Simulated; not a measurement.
GeSe:
```
CELL_PARAMETERS angstrom
      8.63514     0.00000     0.00000
      0.00000     3.77104     0.00000
      0.00000     0.00000     6.00634
ATOMIC_POSITIONS crystal
  Ge 0.51348 0.25000 0.75980
  Ge 0.01348 0.25000 0.74020
  Ge 0.48652 0.75000 0.24020
  Ge 0.98652 0.75000 0.25980
  Se 0.82701 0.25000 0.08573
  Se 0.32701 0.25000 0.41427
  Se 0.17299 0.75000 0.91427
  Se 0.67299 0.75000 0.58573
```

This is the r²SCAN-relaxed structure. x, y and z are the axes in which the lattice vectors are written.

Task: All from r²SCAN in a plane-wave PAW code, unless another level is named. Estimate the highest zone-centre frequency (without LO–TO term).

Result: 233 cm^-1.

Task: What about the Hill bulk and shear moduli?

Result: 22.9 and 14.9 GPa.

Task: And the elastic constants (relaxed ions, GPa)?

Result: C11 = 25.5, C22 = 82.6, C33 = 28.4, C12 = 20.7, C13 = 12.5, C23 = 16.3, C44 = 20.1, C55 = 13.0, C66 = 21.1.

Space group Pnma. The cell was relaxed with r²SCAN under the symmetry of its start. The volume moved by 50 % from the start of the relaxation.

Potentials: the later of the program's two PAW sets.
